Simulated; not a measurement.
**NbSiO4: competing structures**

Computed with DFT PBE, scalar-relativistic, plane waves, PAW. All cells share a 420 eV cutoff and Γ-centred k meshes spaced at most about 0.3 Å⁻¹ (about 0.25 or finer for metals, 2π included). Spin is collinear in cells that carry moments; the others ran without spin or lost their moments.

The zero of energy is the elements' standard structures at the same level (O₂ as a molecule); no fitted shifts are applied.

All energies are static (0 K, no zero-point motion). Only the structures computed here compete, so a lower one can exist. Kohn–Sham gaps at this level usually fall short of measured ones. In Cmmm an odd number of electrons in the primitive cell allows no gap without spin; a larger cell or a magnetic state could open one. A magnetic state wasn't ruled out in cells without spin, among them Cmcm, Cmmm, P2/c. Another magnetic order may lie lower.

Invented guesses were relaxed alike, and ends that match in structure, energy and magnetic state were merged. ΔE counts from the first row. Coordination counts O atoms around Nb and Si (those within 1.25 times the shortest such distance or 1.15 times the sum of covalent radii, 1.27 where that leaves under three; a plus sign parts nearer from farther groups). The ends were matched against large subsets of the Crystallography Open Database and the Materials Project, so a missing match doesn't prove that a structure is unreported.

```
#                          reached from  type and space group  atoms  Å³/atom  coordination  ΔE (meV/atom)  gap on mesh (eV)           moments  in databases
1   a cell proposed by chemical analogy         Cmcm (No. 63)     12     11.9  Nb 2+4, Si 4              0              0.00              none      no match
2                     NbVO4 type (Cmmm)         Cmmm (No. 65)      6      9.9    Nb 6, Si 6             25              0.00              none      no match
3   a cell proposed by chemical analogy         P2/c (No. 13)     12      9.8    Nb 6, Si 6             49              0.00              none      no match
4  BPO4 type (I-4), changed on relaxing       I-4m2 (No. 119)      6     21.5    Nb 4, Si 4             94              0.58  parallel, 0.4 μB      no match
```

The lowest: Space group Cmcm (No. 63), orthorhombic, a = 5.746 Å, b = 8.283 Å, c = 5.984 Å. Nb is surrounded by 2 O at 1.95 Å, 4 O at 2.14 Å and 2 Nb at 2.99 Å; Si is surrounded by 4 O at 1.63–1.66 Å; around O on its first site lie 1 Si at 1.63 Å and 1 Nb at 1.95 Å; around O on its second site lie 1 Si at 1.66 Å and 2 Nb at 2.14 Å. Its energy over the elements is −2.55 eV/atom. Whether it is stable depends on the other phases of the system, which aren't compared here. An observed structure of this formula, if there is one, may be missing.

```
CELL_PARAMETERS angstrom
2.87293 -4.14172 0.00000
2.87293 4.14172 0.00000
0.00000 0.00000 5.98360
ATOMIC_POSITIONS crystal
Nb 0.00000 0.00000 0.50000
Nb 0.00000 0.00000 0.00000
Si 0.64790 0.35210 0.75000
Si 0.35210 0.64790 0.25000
O 0.76574 0.23426 0.96756
O 0.76574 0.23426 0.53244
O 0.29554 0.23132 0.75000
O 0.76868 0.70446 0.75000
O 0.23426 0.76574 0.03244
O 0.23426 0.76574 0.46756
O 0.23132 0.29554 0.25000
O 0.70446 0.76868 0.25000
```

The second: Space group Cmmm (No. 65), orthorhombic, a = 6.472 Å, b = 6.579 Å, c = 2.785 Å. Nb has 6 O at 2.05–2.06 Å and 2 Nb at 2.79 Å; around Si lie 6 O at 1.78–1.83 Å; O on a site of symmetry 2mm has 2 Si at 1.83 Å and 1 Nb at 2.05 Å; around O on a site of symmetry m2m lie 1 Si at 1.78 Å and 2 Nb at 2.06 Å. Counting O atoms around Nb and Si, the first has Nb 2+4, Si 4 and the second has Nb 6, Si 6. Cells relaxed within their symmetry can be saddle points. Some types were kept out of the candidates beforehand, so the set may lack a known form.
